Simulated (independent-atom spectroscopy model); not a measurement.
Calculated thin-foil intensities (RBEB ionisation, xraylib yields and rates) for an ideal detector. Only a fixed set of main lines is modelled (Kα, Kβ; from Sc Lℓ, Lη, Lα, Lβ1-4,6,15, Lγ1-3; from Gd Mα and Mβ, which are rough), and Siegbahn partners within 80 eV are merged at their weighted mean. Lines under 0.5 % are left out. Conditions: 200 keV beam, spectrum up to 40 keV.

Problem. Which composition gives this spectrum?

```
energy (keV)  relative intensity
       1.185                57.8
       1.217                23.1
       1.740                54.4
       1.836                 1.5
       5.362                 4.1
       6.050                 1.2
       6.054               100.0
       6.687                 8.7
       6.713                44.8
       6.832                12.4
       6.867                0.97
       7.102                17.0
       7.790                 7.9
       8.098                 5.1
```

In this model the signal per atom, relative to the largest, is 1.00 for the peak at 6.054, 0.906 for the peak at 1.740.

A. Gd₂Si₃
B. GdSi
C. Gd₅Si₃
D. Gd₁₀Si₃

Solution. C. Assignments: 1.185 Gd Mα1,2, 1.217 Gd Mβ, 1.740 Si Kα1,2, 1.836 Si Kβ1,3, 5.362 Gd Lℓ, 6.050 Gd Lη, 6.054 Gd Lα1,2, 6.687 Gd Lβ4, 6.713 Gd Lβ1, 6.832 Gd Lβ3, 6.867 Gd Lβ6, 7.102 Gd Lβ2,15, 7.790 Gd Lγ1, 8.098 Gd Lγ2,3. Intensity over signal per atom gives Gd 100.0/1.00 ≈ 100, Si 54.4/0.906 ≈ 60, in the ratio 5 : 3.
